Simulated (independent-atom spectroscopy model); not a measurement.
**Angle-resolved photoemission from 0.37 nm Cu on SiC**

Calculated: angle-resolved photoelectron peak ratio of a uniform film on a substrate, with effective attenuation lengths from TPP-2M inelastic mean free paths (nominal band gaps) corrected for elastic scattering by the single-scattering albedo, Dirac-Hartree-Slater cross sections, magic-angle geometry in the dipole approximation. Angles are from the surface normal. Film Cu (8.1 g/cm³) on SiC (3.21 g/cm³), photon energy 1253.6 eV, peaks Cu 2p3/2 (film) and C 1s (substrate).

Attenuation lengths: 0.529 nm for the film peak in the film, 1.25 nm for the substrate peak in the film and 1.93 nm in the substrate.

The ratio is R = R∞·[1 − exp(−d/(L_f cos θ))]/exp(−d/(L_s cos θ)), with L_f and L_s the first two lengths and R∞ = 6.996 the ratio of the bulk signals, which holds the third.

```
emission angle (°)  film/substrate ratio
                 0                  4.74
                10                  4.81
                20                  5.04
                30                  5.46
                40                  6.17
                45                  6.69
                50                  7.36
                55                  8.27
```
